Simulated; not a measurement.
## Energy landscape near a RbBa₃ structure

These are results of DFT PBE, scalar-relativistic, plane waves, PAW, not measurements.

Settings: cutoff 420 eV, Γ-centred mesh 8×8×8 on the computed 4-atom cell, Gaussian smearing of 0.10 eV; no spin polarisation.

Reference cell:

```xyz
4
Lattice="0.0000 5.1812 5.1812 5.1812 0.0000 5.1812 5.1812 5.1812 0.0000" Properties=species:S:1:pos:R:3 pbc="T T T"
Rb    0.0000    0.0000    0.0000
Ba    2.5906    2.5906    2.5906
Ba    7.7717    7.7717    7.7717
Ba    5.1812    5.1812    5.1812
```

Each variant moves atoms of this cell by the vectors given, if any (Å), and then applies a symmetric strain (tensor components, Cartesian axes). The reference cell isn't relaxed at this level. Energies are per atom at zero smearing, counted from the lowest variant. Pressure is positive in compression.

1. strain (xx yy zz yz xz xy, %) 2.40 2.40 2.40 0.00 0.00 0.00
2. strain (xx yy zz yz xz xy, %) -3.08 -3.08 -3.08 0.00 0.00 0.00
3. strain (xx yy zz yz xz xy, %) 4.61 4.61 4.61 0.00 0.00 0.00
4. strain (xx yy zz yz xz xy, %) -3.50 -3.50 -3.50 0.00 0.00 0.00
5. strain (xx yy zz yz xz xy, %) -2.68 -2.68 -2.68 0.00 0.00 0.00

```csv
result,ΔE (meV/atom),P (GPa)
A,0.2,-0.44
B,2.9,0.66
C,0.0,0.55
D,18.6,-0.73
E,6.5,0.77
```

(1) Which variant gave which result?

Results:

(1) A is 1, B is 2, C is 5, D is 3, E is 4. The pressure falls as the cell grows: from the smallest volume to the largest the variants are 4, 2, 5, 1, 3.

Cost: 5 timed runs behind this (PBE single point; inputs of 4 atoms) took 8.4 to 13 s of wall time each (median 8.8 s), on one thread (processor not recorded). The program was a development build.
